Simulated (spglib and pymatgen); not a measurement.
Space group P6₃/mmc (No. 194); a = b = 3.593 Å, c = 16.015 Å, α = β = 90.00°, γ = 120.00°

```csv
atom,site,symmetry,x,y,z
Ga,4f,3m.,0.3333,0.6667,0.1735
S,4f,3m.,0.6667,0.3333,0.1069
```

### Question
Do the factor-group analysis of the Γ-point phonons.

### Answer
Point group 6/mmm, 8 atoms in the primitive cell, 24 modes. Γ = 2A1g + 2B1g + 2E1g + 2E2g + 2A2u + 2B2u + 2E1u + 2E2u. Acoustic: A2u + E1u. IR active: A2u + E1u. Raman active: 2A1g + 2E1g + 2E2g. Silent: 2B1g + 2B2u + 2E2u. (Labels as in phonopy's character tables, standard setting.)

### Question
State what symmetry allows for the dielectric, piezoelectric and elastic tensors.

### Answer
```
Property                                                                               Result
------------------------  -------------------------------------------------------------------
Point group                                                                             6/mmm
Centre of inversion                                                                       yes
Chiral (Sohncke) group                                                                     no
Spontaneous polarisation                                                            forbidden
Dielectric tensor                                       2 independent; non-zero ε11, ε22, ε33
Piezoelectric tensor                                                                 all zero
Elastic tensor            5 independent; non-zero C11, C12, C13, C22, C23, C33, C44, C55, C66
```

(Cartesian frame: a along x, b in the xy plane; Voigt indices.)

Structure: Materials Project mp-2507, relaxed with DFT. Analysis: spglib and pymatgen, 0.01 Å.
